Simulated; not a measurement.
A geometry of BaF$_{2}$ away from equilibrium: step 2 of the relaxation of a generated trial cell of BaF2 in the AFLOW prototype A2B_tP6_129_ac_c (C38, as in Cu2Sb). Level of theory: PBEsol (plane waves to 420 eV, PAW, scalar-relativistic). Γ-centred k-mesh 6×6×4 on the run's cell (coarser than for final values), Fermi–Dirac smearing 0.05 eV. The plane waves were selected for a different cell earlier on the path.

```
BaF2
1.0
    4.11680     0.00000     0.00000
    0.00000     4.11680     0.00000
    0.00000     0.00000     6.20004
F Ba
4 2
Cartesian
  0.00000   0.00000   0.00000
  2.05840   2.05840   0.00000
  2.05840   0.00000   1.78559
  0.00000   2.05840   4.41446
  2.05840   0.00000   4.53551
  0.00000   2.05840   1.66453
```

### Question
Give the Cartesian forces on all atoms (eV/Å).

### Answer
```tsv
atom	Fx	Fy	Fz
F1	0.00	0.00	0.00
F2	0.00	0.00	0.00
F3	0.00	0.00	1.74
F4	0.00	0.00	-1.74
Ba5	0.00	0.00	2.39
Ba6	0.00	0.00	-2.39
```

The path ends in P4/nmm (No. 129). No spin polarisation in the result.

The run could not lose the symmetry of its start, so the end can be a saddle point.

The end of the path is a generated cell of BaF2: the first start was made by placing the elements on the sites of a structure type, and the end was not matched to a known phase here, so it may be hypothetical. Known forms of BaF2 include space group No. 225.
